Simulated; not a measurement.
Ti2F2N:
```
CELL_PARAMETERS angstrom
      3.06112     0.00000     0.00000
     -1.53056     2.65101     0.00000
      0.00000     0.00000    36.00000
ATOMIC_POSITIONS crystal
  F  0.33333 0.66667 0.43575
  Ti 0.66667 0.33333 0.47041
  N  0.00000 0.00000 0.50000
  Ti 0.33333 0.66667 0.52959
  F  0.66667 0.33333 0.56425
```
The layer is periodic in x and y and isolated along z.

In-plane strain on the PBE-relaxed layer, atoms relaxed; PBE in a plane-wave PAW code. Strained cells keep their symmetry and size, so buckling under compression is not allowed; words on stability below refer to the unstrained layer.

```tsv
strain x / y (%)	ΔE (meV/atom)	tension xx (N/m)	tension yy (N/m)	thickness (Å)	work function (eV)
-4 / -4	…	…	…	…	…
-2 / -2	7.3	-3.48	-3.48	4.73	4.50
-1 / 0	0.9	-1.71	-0.60	4.65	4.45
0 / 0	0.0	0.00	0.00	4.63	4.46
1 / 0	0.8	1.62	0.64	4.61	4.47
2 / 2	9.1	4.37	4.37	4.55	4.50
4 / 4	…	…	…	…	…
```

Problem. Complete the blanks.

Solution. 
- -4 / -4, ΔE (meV/atom): 30.0
- -4 / -4, tension xx (N/m): -8.32
- -4 / -4, tension yy (N/m): -8.32
- -4 / -4, thickness (Å): 4.83
- -4 / -4, work function (eV): 4.58
- 4 / 4, ΔE (meV/atom): 35.5
- 4 / 4, tension xx (N/m): 8.18
- 4 / 4, tension yy (N/m): 8.18
- 4 / 4, thickness (Å): 4.49
- 4 / 4, work function (eV): 4.55

Space group P-3m1 (M2XT2 MXene (fcc sites)-type). The layer was typed in or built on a layer type; whether it exists free-standing was not checked. Symmetry was held in the PBE relaxation; whether a distortion lowers the energy is not shown. The workflow began spin-polarised and lost its moments.

Potentials: the later of the program's two PAW sets.
